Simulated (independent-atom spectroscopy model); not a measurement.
Simulated for a thin foil from relativistic binary-encounter-Bethe cross sections with tabulated yields, Coster-Kronig feeding and branching; no absorption or detector response. Only a fixed set of main lines is modelled (Kα, Kβ; from Sc Lℓ, Lη, Lα, Lβ1-4,6,15, Lγ1-3; from Gd Mα and Mβ, which are rough), and Siegbahn partners within 80 eV are merged at their weighted mean. Lines under 0.5 % are left out. Conditions: 200 keV beam, spectrum up to 20 keV.

Q: Every element of the compound shows at least one peak. Which elements are present, and in what ratio?

```
energy (keV)  relative intensity
       1.037                 4.9
       1.068                 1.9
       1.188               100.0
       1.219                42.3
       1.291                 5.5
       2.050                52.1
       2.127                24.3
       4.649                 7.7
       5.042                 3.4
       5.062                0.53
       5.143                0.81
       5.384                 1.3
       5.792                0.57
       8.266                 1.7
       9.362                 3.4
       9.443                30.1
       9.876                84.0
      10.854                 1.6
      10.980                12.0
      11.071                12.3
      11.235                 1.9
      11.248                 6.2
      12.942                 2.4
      13.361                0.50
```

In this model the signal per atom, relative to the largest, is 0.640 for the peak at 1.188, 1.00 for the peak at 2.050, 0.594 for the peak at 4.649.

A: LaGe₁₂Pt₄. Assignments: 1.037 Ge Lℓ, 1.068 Ge Lη, 1.188 Ge Lα1,2, 1.219 Ge Lβ1, 1.291 Ge Lβ3,4, 2.050 Pt Mα1,2, 2.127 Pt Mβ, 4.649 La Lα1,2, 5.042 La Lβ1, 5.062 La Lβ4, 5.143 La Lβ3, 5.384 La Lβ2,15, 5.792 La Lγ1, 8.266 Pt Lℓ, 9.362 Pt Lα2, 9.443 Pt Lα1, 9.876 Ge Kα1,2, 10.854 Pt Lβ4, 10.980 Ge Kβ1,3, 11.071 Pt Lβ1, 11.235 Pt Lβ3, 11.248 Pt Lβ2,15, 12.942 Pt Lγ1, 13.361 Pt Lγ3. Intensity over signal per atom gives Ge 100.0/0.640 ≈ 160, Pt 52.1/1.00 ≈ 52, La 7.7/0.594 ≈ 13, in the ratio 12 : 4 : 1.
